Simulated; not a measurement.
SrAlSi in space group P-6m2 (No. 187; Sr on 1a, Al on 1f, Si on 1d) at seven volumes, the unnamed program at the PBE level (PAW), shape and atoms relaxed at each. One row is withheld.

```json
[
 {"V (Å³/atom)": "22.684", "P (GPa)": "5.58"},
 {"V (Å³/atom)": "23.432", "P (GPa)": "3.43"},
 {"V (Å³/atom)": "24.179", "P (GPa)": "?"},
 {"V (Å³/atom)": "24.927", "P (GPa)": "0.00"},
 {"V (Å³/atom)": "25.675", "P (GPa)": "-1.35"},
 {"V (Å³/atom)": "26.423", "P (GPa)": "-2.49"},
 {"V (Å³/atom)": "27.171", "P (GPa)": "-3.47"}
]
```

Fit the shown pressures and predict the withheld one.

P = (3/2)B₀(x^(7/2) − x^(5/2))[1 + (3/4)(B′ − 4)(x − 1)] with x = (V₀/V)^(2/3). Least squares on the six rows gives V₀ = 24.928 Å³/atom, B₀ = 48.4 GPa, B′ = 4.26. At V = 24.179, x = 1.0205 and P = 1.58 GPa. The run itself gave 1.58 GPa.

The first step of the workflow began from a Materials Project structure, measured or hypothetical; the Crystallography Open Database copy checked does not list it. With Al and Si taken as one species the cell has the higher symmetry P6/mmm, so it may be an ordered model of a mixed-site phase. Whether it is the stable phase at ambient conditions was not checked. The cell was relaxed with PBE under the symmetry of its start; of distortions, only those at the zone centre were tested.

Potentials: the later of the program's two PAW sets.
